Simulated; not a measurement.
An input:

Input:
```yaml
crystal:
  lattice:
    - [1.54141, -4.68696, 0.0]
    - [1.54141, 4.68696, 0.0]
    - [0.0, 0.0, 3.86862]
  atoms:
    - { symbol: W, position: [0.639, 0.361, 0.25] }
    - { symbol: Ru, position: [0.918, 0.082, 0.25] }
    - { symbol: W, position: [0.361, 0.639, 0.75] }
    - { symbol: Ru, position: [0.082, 0.918, 0.75] }
kpoints:
  mp_grid: { grid: [11, 11, 9] }
hamiltonian:
  xc: r2scan
  pseudopotentials: { kind: paw }
scf:
  occupations: { method: gaussian, width: 0.1 }
relax:
  f_tol: 0.02
  max_steps: 150
  cell: {}
output: { eigenvalues: true }
```

How many symmetry operations and irreducible k-points will the run report?

8 operations, 180 of 1089 k-points.

With a cutoff of 500 eV, how many plane waves at Γ?

1407.

It took very roughly 7 core-minutes on shared server cores.

Space group Cmcm. The start of the workflow was typed in or built on a structure type; neither database checked (COD, Materials Project) lists it. Its standing as an ambient phase is unchecked. Symmetry was held in the r²SCAN relaxation; its stability against distortions is not shown here. The run is not spin-polarised. Its formation energy is positive at this level, so the cell may be metastable or incomplete. Spin–orbit coupling is left out wherever it is not named.

Potentials: the later of the program's two PAW sets.

The program is a plane-wave DFT code.
